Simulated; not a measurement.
LiNbO₃:
```yaml
crystal:
  lattice:
    - [2.56711, 1.48212, 4.60888]
    - [-2.56711, 1.48212, 4.60888]
    - [0.00000, -2.96425, 4.60888]
  atoms:
    - { symbol: Li, position: [0.70674, 0.70674, 0.70674] }
    - { symbol: Li, position: [0.20674, 0.20674, 0.20674] }
    - { symbol: Nb, position: [0.98909, 0.98909, 0.98909] }
    - { symbol: Nb, position: [0.48909, 0.48909, 0.48909] }
    - { symbol: O, position: [0.87834, 0.26896, 0.62749] }
    - { symbol: O, position: [0.62749, 0.87834, 0.26896] }
    - { symbol: O, position: [0.26896, 0.62749, 0.87834] }
    - { symbol: O, position: [0.76896, 0.37834, 0.12749] }
    - { symbol: O, position: [0.37834, 0.12749, 0.76896] }
    - { symbol: O, position: [0.12749, 0.76896, 0.37834] }
```

Relaxed with PBEsol. Independent-particle spectrum: no excitons, no local fields, no scissors shift; 0.1 eV broadening; ε₁ of the summed bands alone.

### Question
Tabulate the dielectric function from PBEsol in a plane-wave PAW code.

### Answer


| E (eV) | ε₁ xx | ε₂ xx | ε₁ zz | ε₂ zz |
|---|---|---|---|---|
| 0.0 | 5.88 | 0.00 | 5.40 | 0.00 |
| 0.4 | 5.90 | 0.00 | 5.42 | 0.00 |
| 0.8 | 5.97 | 0.00 | 5.48 | 0.00 |
| 1.2 | 6.10 | 0.00 | 5.59 | 0.00 |
| 1.6 | 6.29 | 0.00 | 5.75 | 0.00 |
| 2.0 | 6.58 | 0.00 | 6.00 | 0.00 |
| 2.4 | 7.00 | 0.00 | 6.35 | 0.00 |
| 2.8 | 7.63 | 0.00 | 6.89 | 0.00 |
| 3.2 | 8.74 | 0.00 | 7.80 | 0.00 |
| 3.6 | 11.45 | 0.51 | 9.96 | 0.22 |
| 4.0 | 14.53 | 6.78 | 13.83 | 5.20 |
| 4.4 | 7.92 | 10.22 | 7.16 | 9.83 |
| 4.8 | 7.30 | 10.00 | 4.86 | 6.82 |
| 5.2 | 1.85 | 11.48 | 3.39 | 9.63 |
| 5.6 | -1.82 | 7.71 | 0.09 | 7.11 |
| 6.0 | -1.13 | 5.09 | -1.12 | 4.91 |
| 6.4 | -0.81 | 3.29 | -0.20 | 2.84 |
| 6.8 | 0.29 | 1.96 | 0.94 | 1.90 |
| 7.2 | 1.83 | 1.50 | 2.14 | 1.50 |
| 7.6 | 3.40 | 1.64 | 3.48 | 1.57 |
| 8.0 | 4.63 | 3.88 | 4.82 | 3.92 |
| 8.4 | 3.08 | 6.31 | 2.74 | 5.73 |
| 8.8 | 0.41 | 6.36 | 0.96 | 5.85 |
| 9.2 | -0.47 | 4.31 | 0.30 | 4.41 |
| 9.6 | 0.06 | 3.64 | 0.08 | 4.11 |
| 10.0 | 0.18 | 3.63 | -0.14 | 3.54 |
| 10.4 | -0.01 | 3.24 | -0.58 | 2.77 |
| 10.8 | -0.23 | 3.04 | -0.22 | 2.21 |
| 11.2 | -0.12 | 2.36 | 0.37 | 2.10 |
| 11.6 | -0.09 | 2.50 | 0.12 | 1.93 |
| 12.0 | 0.00 | 2.16 | 0.24 | 2.03 |

### Question
From ε at 5.5 eV (xx: -1.51 + 9.49i), find n, k, the normal reflectivity and the absorption coefficient.

### Answer
n = 2.01, k = 2.358, R = 45 %, α = 2kE/ħc = 1300000 cm⁻¹.

With all bands, ε∞ without local fields is 6.08 (xx = yy), 5.60 (zz). DFPT, with local fields, gives 5.50 (xx = yy), 5.31 (zz).

Space group R3c. The PBEsol relaxation kept the symmetry of its start. The run is not spin-polarised. Spin–orbit coupling is left out wherever it is not named.

Potentials: the earlier of the program's two PAW sets. The files were generated under PBE; for other functionals the program regenerates the frozen cores, and for LDA and PBEsol the local potential too.
